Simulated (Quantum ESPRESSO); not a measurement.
# Na$_{2}$MoO$_{4}$ (changed cell): field gradients at the nuclei

```yaml
crystal:
  lattice:
    - [0.00000, 4.56079, 4.42532]
    - [4.56079, 0.00000, 4.42532]
    - [4.56079, 4.56079, 0.00000]
  atoms:
    - { symbol: Na, position: [0.62500, 0.62500, 0.62500] }
    - { symbol: Na, position: [0.12500, 0.62500, 0.62500] }
    - { symbol: Na, position: [0.62500, 0.62500, 0.12500] }
    - { symbol: Na, position: [0.62500, 0.12500, 0.62500] }
    - { symbol: Mo, position: [0.00000, 0.00000, 0.00000] }
    - { symbol: Mo, position: [0.25000, 0.25000, 0.25000] }
    - { symbol: O, position: [0.36398, 0.36398, 0.36296] }
    - { symbol: O, position: [0.34091, 0.88704, 0.88602] }
    - { symbol: O, position: [0.36398, 0.36398, 0.90909] }
    - { symbol: O, position: [0.88704, 0.34091, 0.88602] }
    - { symbol: O, position: [0.90909, 0.36296, 0.36398] }
    - { symbol: O, position: [0.88602, 0.88602, 0.88704] }
    - { symbol: O, position: [0.36296, 0.90909, 0.36398] }
    - { symbol: O, position: [0.88602, 0.88602, 0.34091] }
```
The cell was made here from a computed Materials Project entry: strained by -2 % along the cube axis and by +1 % across it, atoms relaxed (PBE without dispersion, pw.x of a modified build of Quantum ESPRESSO, symmetry kept). The parent is Na2MoO4 in Fd-3m; whether this form has been observed was not checked. Stability against distortions was not tested. The run has no spin polarisation.

Computed: field gradients by the PAW reconstruction of the field gradient on a scalar-relativistic PBE ground state (Quantum ESPRESSO, JTH datasets), 30 Ha, k-mesh 5×5×5 through Γ.

| site | site symmetry | Vzz (10²¹ V/m²) | η_Q | ∣C_Q∣ (MHz) |
|---|---|---|---|---|
| Na (atoms 1, 2, 3, 4) | 2/m | 1.06 | 0.50 | 2.66 (²³Na) |
| Mo (atoms 5, 6) | -4m2 | 1.95 | 0.00 | 1.04 (⁹⁵Mo) |
| O (atoms 7, 8, 9, 10, 11, 12, …) | m | 2.25 | 0.07 | 1.39 (¹⁷O) |

Quadrupole moments taken as inputs (sizes, barn, from the tables of PySCF and pymatgen): ²³Na 0.104, ⁹⁵Mo 0.022, ¹⁷O 0.0256.

Principal values are ordered |Vxx| ≤ |Vyy| ≤ |Vzz|, η = (Vxx − Vyy)/Vzz, and C_Q = eQVzz/h is given by its size. Cores are frozen. Against all-electron runs on small test molecules, this scheme's |Vzz| missed by +6 % on Mo, −2 to +6 % on O. Na had no test against all-electron runs.
